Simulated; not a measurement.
Input:

Input:
```yaml
crystal:
  lattice:
    - [0.0, 2.273814444, 2.273814444]
    - [2.273814444, 0.0, 2.273814444]
    - [2.273814444, 2.273814444, 0.0]
  atoms:
    - { symbol: Hf, position: [0.0, 0.0, 0.0] }
    - { symbol: N, position: [0.5, 0.5, 0.5] }
kpoints:
  mp_grid: { grid: [15, 15, 15] }
  band_path:
    path:
      - [[0.0, 0.0, 0.0], [0.5, 0.0, 0.5], [0.625, 0.25, 0.625]]  # Γ-X-U
      - [[0.375, 0.375, 0.75], [0.0, 0.0, 0.0], [0.5, 0.5, 0.5], [0.5, 0.25, 0.75], [0.5, 0.0, 0.5]]  # K-Γ-L-W-X
    npoints: 18
basis: { xc_grid: 2 }
hamiltonian:
  xc: pbe
  pseudopotentials: { kind: paw }
scf:
  n_extra_bands: 8
  convergence: { dr2_threshold: 0.0000000001 }
  occupations: { method: gaussian, width: 0.05 }
checkpoint: { write: metal.run }
output:
  forces: true
  stress: true
  eigenvalues: true
  cutoff_correction: 700 eV
  dos:
    e_range: [-15.0, 12.0]
    de: 0.05
    nscf_kmesh: { grid: [24, 24, 24] }
    projected: { site_lists: { cell: [Hf, N] } }
```

Output (shortened):

```
Pseudopotential: Hf, paw, valence charge 26
Pseudopotential: N, paw, valence charge 5
Functional definition: PBE
Crystal: 2 atoms, lattice volume = 23.512 Å³
Basis set: ecut = 420 eV, 459 PW (Γ), exchange–correlation on 48×48×48 points (8 copies of the dense FFT grid, shifted against one another)
Bands: 24, of which v1, the nominal top of the filled ones, is band 16 counted from 1 (15 counted from 0)
Symmetry: 48 space group operations
Space group: Fm-3m (ITA 225), of the structure as read, at distance tolerance 2.9e-5 Å
k-points: 120 of 3375
SCF iter   1: F=—  HF=-16108.691271 eV  |F-HF|=—  |Δ(HF+E_count)|=         —  Δρ=5.56e-3  dr2=9.04e-3  ethr=1.77e-3  ⟨swp⟩=5.4  Hψ=12870  notcnv=0  defer=15
preconditioner: auto → Kerker (q_TF=auto, 2.857 Å⁻¹)
SCF iter   2: F=—  HF=-16108.688930 eV  |F-HF|=—  |Δ(HF+E_count)|=   2.34e-3  Δρ=1.37e-3  dr2=4.75e-4  ethr=2.92e-5  ⟨swp⟩=1.7  Hψ=4098  notcnv=0  defer=159
SCF iter   3: F=—  HF=-16108.688783 eV  |F-HF|=—  |Δ(HF+E_count)|=   1.46e-4  Δρ=7.47e-4  dr2=8.93e-5  ethr=1.53e-6  ⟨swp⟩=2.5  Hψ=3872  notcnv=0  defer=159
SCF iter   4: F=—  HF=-16108.688764 eV  |F-HF|=—  |Δ(HF+E_count)|=   1.88e-5  Δρ=3.44e-4  dr2=1.17e-5  ethr=2.88e-7  ⟨swp⟩=2.0  Hψ=4420  notcnv=0  defer=159
SCF iter   5: F=—  HF=-16108.688753 eV  |F-HF|=—  |Δ(HF+E_count)|=   1.10e-5  Δρ=7.34e-5  dr2=5.25e-7  ethr=3.76e-8  ⟨swp⟩=3.4  Hψ=5332  notcnv=0  defer=159
SCF iter   6: F=—  HF=-16108.688754 eV  |F-HF|=—  |Δ(HF+E_count)|=   6.40e-7  Δρ=9.44e-6  dr2=9.41e-9  ethr=1.69e-9  ⟨swp⟩=2.0  Hψ=4427  notcnv=0  defer=159
SCF iter   7: F=—  HF=-16108.688754 eV  |F-HF|=—  |Δ(HF+E_count)|=   1.74e-8  Δρ=3.29e-6  dr2=1.67e-9  ethr=3.04e-11  ⟨swp⟩=2.1  Hψ=4470  notcnv=0  defer=159
SCF iter   8: F=-16108.688754 eV  HF=-16108.688754 eV  |F-HF|=2.18e-11  |Δ(HF+E_count)|=   1.38e-9  Δρ=4.87e-7  dr2=2.70e-11  ethr=1.00e-12  ⟨swp⟩=7.7  Hψ=15697  notcnv=0
SCF 1 converged in 8 iterations: F = -16108.688754 eV  dr2 = 2.70e-11
NSCF: frozen V_eff on 110 k-points
NSCF: frozen V_eff on 413 k-points
SCF converged after 8 iterations
Free energy (F): -16108.688754 eV
Harris-Foulkes:  -16108.688754 eV  (|F-HF|=2.18e-11)
Internal energy: -16108.688132 eV  (E = F + TS)
E sigma→0 (E₀):  -16108.688443 eV
Entropy (-TS):   -0.000622 eV (-0.311 meV/atom)
Estimated correction to a cutoff of 700 eV: -0.006845 eV
Fermi energy:    23.446568 eV
--- Per-component energies (eV) ---
  E_band       = 166.726781
  E_kinetic    = 555.757863
  E_local      = -4775.106303  (includes V_loc(G=0)·N_el)
  E_nonlocal   = -1198.622475
  E_hartree    = 2262.051035
  E_xc         = -361.362376
  E_vxc        = -344.475497  (∫ρ·V_xc dr)
  E_paw        = -7054.437917  (= ΣΔE_a)
  E_vpaw       = 1405.070888  (= ΣTr[D̂ρ^β])
  E_aug_tail   = 0.000097  (compensation charges beyond the density's cutoff)
  E_ewald      = -5536.968056
  E_smearing   = -0.000622  (= −TS)
  E_closure    = 0.000000  (closes the sum)
  Σ components = -16108.688754   (vs F -16108.688754, Δ=0.00e0)
  [band-id]    e_kinetic+e_local+e_nonlocal+2·e_hartree+e_vxc+e_vpaw+e_augmentation_tail = 166.726643   (vs E_band 166.726781, Δ=-1.38e-4)
--- Forces (eV/Å), atoms counted from 1 ---
  atom   1  Hf     0.00000000     0.00000000     0.00000000
  atom   2  N      0.00000000     0.00000000     0.00000000
  max |Σ_I F_I| component: 0.0 eV/Å
--- Stress (GPa, compression-positive) ---
        0.022822       0.000000       0.000000
        0.000000       0.022822       0.000000
        0.000000       0.000000       0.022822
  P = ⅓ Tr σ = 0.0228 GPa (0.228 kbar)
--- Band table (eV; the first three rows and the last of 120) ---
  k-point 0: bands = ["-39.3812", "-7.7940", "-7.7940", "-7.7940", "6.0058", "10.6764", "10.6764", "10.6764", "10.7057", "10.7992", "10.7992", "10.7992", "20.4889", "20.4889", "20.4889", "23.0655", "23.0655", "23.0655", "24.9941", "25.3285", "25.3285", …
  k-point 1: bands = ["-39.3788", "-7.8363", "-7.7975", "-7.7975", "6.1019", "10.6775", "10.6799", "10.6799", "10.7078", "10.7962", "10.7962", "10.7993", "20.0294", "20.2236", "20.2236", "23.1926", "23.2166", "23.2166", "25.3288", "25.6655", "25.6655", …
  k-point 2: bands = ["-39.3720", "-7.9537", "-7.8075", "-7.8075", "6.3759", "10.6822", "10.6900", "10.6900", "10.7141", "10.7879", "10.7879", "10.7996", "19.0357", "19.6242", "19.6242", "23.4017", "23.6092", "23.6092", "26.1554", "26.5273", "26.5273", …
  k-point 119: bands = ["-39.3075", "-8.3317", "-8.3034", "-8.0994", "7.6261", "10.7223", "10.7350", "10.7365", "10.7548", "10.7570", "10.7782", "10.8191", "17.2584", "17.9297", "18.0199", "24.1633", "24.9208", "28.7237", "28.7934", "29.4780", "33.5237", …
```

Cost: roughly 15 core-seconds on shared cores.

Symmetry was held in the PBE relaxation; of distortions, only those at the zone centre were tested. No spin polarisation was allowed. With an odd number of electrons in the cell and no spin polarisation, the count alone makes it a metal. Scalar-relativistic: spin–orbit coupling is off unless named, which matters more the heavier the elements.

Potentials: the later of the program's two PAW sets.

The program is a plane-wave DFT code.
